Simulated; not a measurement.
**CsSi, settings compared**

input.yaml:

```yaml
crystal:
  lattice:
    - [3.984321, 0.0, 0.0]
    - [0.0, 3.984321, 0.0]
    - [0.0, 0.0, 3.984321]
  atoms:
    - { symbol: Si, position: [0.5, 0.5, 0.5] }
    - { symbol: Cs, position: [0.0, 0.0, 0.0] }
  symmetry: { tolerance: 0.0003 }
kpoints:
  mp_grid: { grid: [5, 5, 5], shift: [0, 0, 0] }
magnetization:
  spin_polarized: false
scf:
  occupations: { method: gaussian, width: 0.0266 }
hamiltonian:
  pseudopotentials: { kind: paw }
  xc: r2scan
basis:
  ecutwfc: 500
output:
  forces: true
  stress: true
  eigenvalues: true
```

Launch command:

```bash
dft run input.yaml --threads 1 --pin off --max-ram 2560MiB --backend cpu --events-out ev --progress --plain --runs-dir out
```

Origin of the cell: a known structure type with other elements, at an estimated volume, so it need not be a known compound.

Output of this run (shortened):

```
SCF iter   1: F=—  HF=-6322.808228 eV  Δρ=3.28e-3  dr2=3.95e-3  dr2_τ=1.21e-3
SCF iter   2: F=—  HF=-6322.835115 eV  Δρ=1.68e-3  dr2=9.77e-4  dr2_τ=7.24e-5  defer=5
SCF iter   3: F=—  HF=-6322.835788 eV  Δρ=2.61e-4  dr2=7.28e-5  dr2_τ=5.84e-6  defer=5
SCF iter   4: F=—  HF=-6322.835766 eV  Δρ=2.48e-5  dr2=3.27e-7  dr2_τ=8.65e-8  defer=5
SCF iter   5: F=-6322.835767 eV  HF=-6322.835767 eV  Δρ=7.18e-6  dr2=2.33e-8  dr2_τ=1.02e-9  defer=5
SCF iter   6: F=-6322.835767 eV  HF=-6322.835767 eV  Δρ=8.61e-7  dr2=7.42e-10  dr2_τ=4.36e-11
SCF 1 converged in 6 iterations: F = -6322.835767 eV  dr2 = 7.42e-10
SCF converged after 6 iterations
Free energy (F): -6322.835767 eV
Harris-Foulkes:  -6322.835767 eV  (|F-HF|=1.64e-11)
Internal energy: -6322.834287 eV  (E = F + TS)
E sigma→0 (E₀):  -6322.835027 eV
Entropy (-TS):   -0.001481 eV (-0.740 meV/atom)
Fermi energy:    6.899650 eV
--- Per-component energies (eV) ---
  E_band       = -26.382293
  E_kinetic    = 181.802757
  E_local      = -201.292960  (includes V_loc(G=0)·N_el)
  E_nonlocal   = 55.016915
  E_hartree    = 68.561557
  E_xc         = -213.171071
  E_vxc        = -185.851644  (∫ρ·V_xc dr)
  E_paw        = -5612.058265  (= ΣΔE_a)
  E_vpaw       = -21.409147  (= ΣTr[D̂ρ^β])
  E_aug_tail   = 0.000005  (compensation charges beyond the density's cutoff)
  E_vtau       = 8.228954  (kinetic-family band-sum trace: ∫τ·v_τ [+ j·A + Jᵃ·Aᵃ] dr)
  E_ewald      = -601.666669
  E_core_change = -0.026554  (= ΣΔE_core)
  E_smearing   = -0.001481  (= −TS)
  Σ components = -6322.835767   (vs F -6322.835767, Δ=0.00e0)
--- Forces (eV/Å), atoms counted from 1 ---
  atom   1  Si    -0.000000     0.000000     0.000000
  atom   2  Cs    -0.000000    -0.000000    -0.000000
  max |Σ_I F_I| component: 0.0 eV/Å
--- Stress (GPa, compression-positive) ---
        4.512169       0.000000       0.000000
       -0.000000       4.512169      -0.000000
        0.000000      -0.000000       4.512169
  P = ⅓ Tr σ = 4.5122 GPa (45.122 kbar)
```

The same input was run again with these changes:

1. `scf.convergence.dr2_threshold` default → 1.0e-08; `basis.ecutrho_ratio` default → 9
2. `scf.initial_density.chi_scale` default → 0.3; `kpoints.mp_grid.shift` [0, 0, 0] → [0.5, 0.5, 0.5]
3. `hamiltonian.pseudopotentials` { kind: paw } → { kind: paw, source: jth }
4. `scf.convergence.dr2_threshold` default → 1.0e-11; `basis.ecutwfc` 500 → "250 eV"; `basis.ecutrho_ratio` default → 12

| run | end | SCF iterations | P (GPa) | max force component (eV/Å) | gap on mesh (eV) | moment (μB) | ΔE(σ→0) (meV/atom) |
| --- | --- | --- | --- | --- | --- | --- | --- |
| base | converged | 6 | 4.51 | 0.000 | – | – | 0 |
| 1 | converged | 6 | 4.51 | 0.000 | – | – | 0.00 |
| 2 | converged | 6 | 4.84 | 0.000 | – | – | -8.02 |
| 3 | converged | 22 | 4.74 | 0.000 | – | – | – |
| 4 | converged | 7 | 4.62 | 0.000 | – | – | 54.60 |

Energies are compared only where functional, datasets, charge and starting cell are the same.

Not properties of the system: run 4 (too coarse or loose: `basis.ecutwfc` = "250 eV").

Caveats of the base run: no moments, though an odd count or open d shells may carry them; the k mesh is coarse if the cell is a metal.

Run 3: the cutoff lies below the datasets' advice.
Run 4: the cutoff lies below the datasets' advice.

Time of the base run: 1.2 s on 1 thread of Intel(R) Xeon(R) 6975P-C (Granite Rapids), with other jobs on the host, peak memory 0.47 GiB, from the program's own first density.
